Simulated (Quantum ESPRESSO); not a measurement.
```
CELL_PARAMETERS angstrom
      5.06052     0.00000     0.00000
     -2.53026     4.38254     0.00000
      0.00000     0.00000     5.54135
ATOMIC_POSITIONS crystal
  Si 0.00000 0.50000 0.33333
  Si 0.50000 0.00000 0.00000
  Si 0.50000 0.50000 0.66667
  O  0.58279 0.79140 0.83333
  O  0.79140 0.58279 0.50000
  O  0.20860 0.79139 0.16667
  O  0.41721 0.20860 0.83333
  O  0.20860 0.41721 0.50000
  O  0.79140 0.20861 0.16667
```
The geometry is a computed Materials Project entry, not a measured one. It is SiO2 in P6₄22; whether this form has been observed was not checked. Stability against distortions was not tested. Forces on the atoms reach 0.14 eV/Å at this level.

With PBE (a modified build of Quantum ESPRESSO; gradients by PAW reconstruction on its ground state; JTH PAW datasets, 22.5 Ha):

| quantity | PBE |
|---|---|
| Vzz O (a.u.) | 0.969 |

Cores are frozen. Against all-electron runs on small test molecules, this scheme's |Vzz| missed by −6 % on Si, −2 to +6 % on O. Static lattice: thermal averaging is not included.

### Question
What does the LDA, on its own JTH datasets and the same geometry, give?

### Answer
```tsv
quantity	LDA	LDA − PBE
Vzz O (a.u.)	0.938	-0.032
```
